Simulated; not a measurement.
The relaxed structure here is a generated cell of Zr2Ge: the first start was made by a random draw of sites in a space group, and the end was not matched to a known phase here, so it may be hypothetical.

A relaxed structure of Zr$_{2}$Ge. Method: r2SCAN (plane waves to 500 eV, PAW, scalar-relativistic).

```cif
data_GeZr2
_chemical_formula_sum 'Ge1 Zr2'
_space_group_name_H-M_alt 'P 1'
_space_group_IT_number 1
_cell_length_a 4.33157
_cell_length_b 4.33157
_cell_length_c 3.61517
_cell_angle_alpha 90.000
_cell_angle_beta 90.000
_cell_angle_gamma 90.000
loop_
_space_group_symop_operation_xyz
  'x, y, z'
loop_
_atom_site_label
_atom_site_type_symbol
_atom_site_fract_x
_atom_site_fract_y
_atom_site_fract_z
_atom_site_occupancy
Ge1 Ge 0.50000 0.50000 0.00000 1
Zr1 Zr 0.00000 0.50000 0.50000 1
Zr2 Zr 0.50000 0.00000 0.50000 1
```

Task: Determine the symmetry and give the standard cell with its independent sites.

Result: Space group P4/mmm (No. 123); a = b = 4.332 Å, c = 3.615 Å, α = β = γ = 90.00°

| atom | site | symmetry | x | y | z |
|---|---|---|---|---|---|
| Ge | 1c | 4/mmm | 0.5000 | 0.5000 | 0.0000 |
| Zr | 2e | mmm. | 0.0000 | 0.5000 | 0.5000 |

Task: Give the shortest distances between elements (the closest pairs, up to four, under 3.6 Å).

Result: Ge–Zr 2.82 Å; Zr–Zr 3.06 Å.

The volume per atom is 22.61 Å³ and the density is 6.24 g/cm³. The band gap is zero (metallic). The density of states at the Fermi level comes out as about 0.61 states/eV/atom (0.05 eV Fermi–Dirac broadening, 11×11×13 k-mesh).

No spin polarisation in the result.

The run could not lose the symmetry of its start: the end is stationary, and may be a saddle point rather than a minimum.
